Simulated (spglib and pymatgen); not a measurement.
**La2CuO4 structure problem**

```yaml
crystal:
  lattice:
    - [2.67815, -6.55197, 0.00000]
    - [2.67815, 6.55197, 0.00000]
    - [0.00000, 0.00000, 5.54339]
  atoms:
    - { symbol: La, position: [0.36101, 0.63899, 0.98535] }
    - { symbol: La, position: [0.63899, 0.36101, 0.01465] }
    - { symbol: La, position: [0.13899, 0.86101, 0.48535] }
    - { symbol: La, position: [0.86101, 0.13899, 0.51465] }
    - { symbol: Cu, position: [0.00000, 0.00000, 0.00000] }
    - { symbol: Cu, position: [0.50000, 0.50000, 0.50000] }
    - { symbol: O, position: [0.26123, 0.23877, 0.75000] }
    - { symbol: O, position: [0.73877, 0.76123, 0.25000] }
    - { symbol: O, position: [0.23877, 0.26123, 0.25000] }
    - { symbol: O, position: [0.76123, 0.73877, 0.75000] }
    - { symbol: O, position: [0.81322, 0.18678, 0.94021] }
    - { symbol: O, position: [0.18678, 0.81322, 0.05979] }
    - { symbol: O, position: [0.68678, 0.31322, 0.44021] }
    - { symbol: O, position: [0.31322, 0.68678, 0.55979] }
```

Question: Give the reciprocal lattice vectors (with 2π) and the volume of the Brillouin zone.

Answer: rows in 1/Å:
```
 1.1730  -0.4795   0.0000
 1.1730   0.4795   0.0000
 0.0000   0.0000   1.1335
```

Zone volume 1.275 Å⁻³.

Question: Reduce the Γ-centred 8×8×6 Monkhorst–Pack mesh by symmetry and time reversal: how many points are left?

Answer: 84 of 384.

Structure: Materials Project mp-36480, relaxed with DFT. Worked out with spglib and pymatgen to 0.01 Å.
